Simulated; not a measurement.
Here is the system:

TePb:
```cif
data_Pb4Te4
_chemical_formula_sum 'Te4 Pb4'
_space_group_name_H-M_alt 'F-43m'
_space_group_IT_number 216
_space_group_name_Hall 'F -4 2 3'
_cell_length_a 7.28974
_cell_length_b 7.28974
_cell_length_c 7.28974
_cell_angle_alpha 90.000
_cell_angle_beta 90.000
_cell_angle_gamma 90.000
loop_
_atom_site_label
_atom_site_type_symbol
_atom_site_symmetry_multiplicity
_atom_site_Wyckoff_symbol
_atom_site_fract_x
_atom_site_fract_y
_atom_site_fract_z
_atom_site_occupancy
Te1 Te 4 c 0.25000 0.25000 0.25000 1
Pb1 Pb 4 a 0.00000 0.00000 0.00000 1
```
(The calculation used a cell of 2 atoms; values per cell refer to that cell.)

This is the HSE06-relaxed structure.

**Question.** All from DFT-HSE06 with PAW potentials, unless another level is named. Predict the smallest direct gap on the standard path.

**Answer.** 1.63 eV.

**Question.** Predict the band gap.

**Answer.** 0.98 eV (indirect).

**Question.** Next, the valence-band maximum?

**Answer.** at W.

**Question.** And the conduction-band minimum?

**Answer.** at X (3 equivalent valleys).

The cell is a constructed one: a structure type filled with these elements; neither database checked (COD, Materials Project) lists it. It is not the phase usual at ambient conditions (space group No. 225). Symmetry was held in the HSE06 relaxation; its stability against distortions is not shown here. The hybrid was solved on a coarse mesh, the path and, where they were found, the r²SCAN edge points; its band edges are the extreme levels among these. Scalar-relativistic: spin–orbit coupling is off unless named, which matters more the heavier the elements.

Potentials: the later of the program's two PAW sets.
